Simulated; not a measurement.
Input, command and steps of a relaxation.

```yaml
crystal:
  lattice:
    - [4.8424806336, 0.0, 0.0]
    - [-2.4212403168, 4.1937112461, 0.0]
    - [0.0, 0.0, 5.1107357994]
  atoms:
    - { symbol: Na, position: [0.0, 0.0, 0.5] }
    - { symbol: Na, position: [0.3333333333, 0.6666666667, 0.0] }
    - { symbol: Na, position: [0.6666666667, 0.3333333333, 0.0] }
    - { symbol: Cu, position: [0.0, 0.0, 0.0] }
basis:
  ecutwfc: 420
kpoints:
  mp_grid: { grid: [6, 6, 4] }
hamiltonian:
  xc: pbe
scf:
  occupations: { method: gaussian, width: 0.1 }
  lower_state_search: "off"
output:
  forces: true
  stress: true
  eigenvalues: true
relax:
  adjacent_minimum: "off"
  f_tol: 0.04
  max_steps: 70
  cell: { stress_tol: 0.4 }
```

```bash
dft run input.yaml --threads 1 --pin off --max-ram 2560MiB --backend cpu --events-out ev --progress --plain --runs-dir out
```

Method: DFT PBE, scalar-relativistic, plane waves, PAW.

Of 5 frames 5 are shown, positions in Å and forces in eV/Å; the SCF threshold varies from step to step. Steps run on the plane waves of an earlier cell, with a Pulay correction in the pressure. The basis is chosen afresh for the last frame, the zero of the energies, and at times for earlier ones too; energy and pressure step there, also at an unchanged geometry. Here that happened at step 5 (-4 meV/atom, 0.3 GPa); the frames before carry an error of that size.

```xyz
4
Lattice="4.8425 0.0000 0.0000 -2.4212 4.1937 0.0000 0.0000 0.0000 5.1107" Properties=species:S:1:pos:R:3:forces:R:3 pbc="T T T" step=1 free_energy_over_end_meV_per_atom=113.23 pressure_GPa=5.38
Na    0.0000    0.0000    2.5554    0.0000    0.0000    0.0000
Na    0.0000    2.7958    0.0000    0.0000    0.0000    0.0000
Na    2.4212    1.3979    0.0000    0.0000    0.0000    0.0000
Cu    0.0000    0.0000    0.0000    0.0000    0.0000    0.0000
4
Lattice="5.0786 0.0000 0.0000 -2.5393 4.3982 0.0000 0.0000 0.0000 5.3082" Properties=species:S:1:pos:R:3:forces:R:3 pbc="T T T" step=2 free_energy_over_end_meV_per_atom=29.73 pressure_GPa=2.19
Na    0.0000    0.0000    2.6541    0.0000    0.0000    0.0000
Na    0.0000    2.9321    0.0000    0.0000    0.0000    0.0000
Na    2.5393    1.4661    0.0000    0.0000    0.0000    0.0000
Cu    0.0000    0.0000    0.0000    0.0000    0.0000    0.0000
4
Lattice="5.2442 0.0000 0.0000 -2.6221 4.5416 0.0000 0.0000 0.0000 5.5164" Properties=species:S:1:pos:R:3:forces:R:3 pbc="T T T" step=3 free_energy_over_end_meV_per_atom=4.74 pressure_GPa=0.40
Na    0.0000    0.0000    2.7582    0.0000    0.0000    0.0000
Na    0.0000    3.0278    0.0000    0.0000    0.0000    0.0000
Na    2.6221    1.5139    0.0000    0.0000    0.0000    0.0000
Cu    0.0000    0.0000    0.0000    0.0000    0.0000    0.0000
4
Lattice="5.2795 0.0000 0.0000 -2.6398 4.5722 0.0000 0.0000 0.0000 5.5770" Properties=species:S:1:pos:R:3:forces:R:3 pbc="T T T" step=4 free_energy_over_end_meV_per_atom=3.71 pressure_GPa=0.00
Na    0.0000    0.0000    2.7885    0.0000    0.0000    0.0000
Na    0.0000    3.0481    0.0000    0.0000    0.0000    0.0000
Na    2.6398    1.5241    0.0000    0.0000    0.0000    0.0000
Cu    0.0000    0.0000    0.0000    0.0000    0.0000    0.0000
4
Lattice="5.2795 0.0000 0.0000 -2.6398 4.5722 0.0000 0.0000 0.0000 5.5770" Properties=species:S:1:pos:R:3:forces:R:3 pbc="T T T" step=5 free_energy_over_end_meV_per_atom=0.00 pressure_GPa=0.31
Na    0.0000    0.0000    2.7885    0.0000    0.0000    0.0000
Na    0.0000    3.0481    0.0000    0.0000    0.0000    0.0000
Na    2.6398    1.5241    0.0000    0.0000    0.0000    0.0000
Cu    0.0000    0.0000    0.0000    0.0000    0.0000    0.0000
```

The start puts this composition into another compound's structure type, which needn't suit it. At the end the space group is P6/mmm (tolerance 0.05 Å).

The run took 15 s on 1 thread of Intel(R) Xeon(R) 6975P-C (Granite Rapids) (shared host), peak memory 0.43 GiB.

The k mesh is coarse.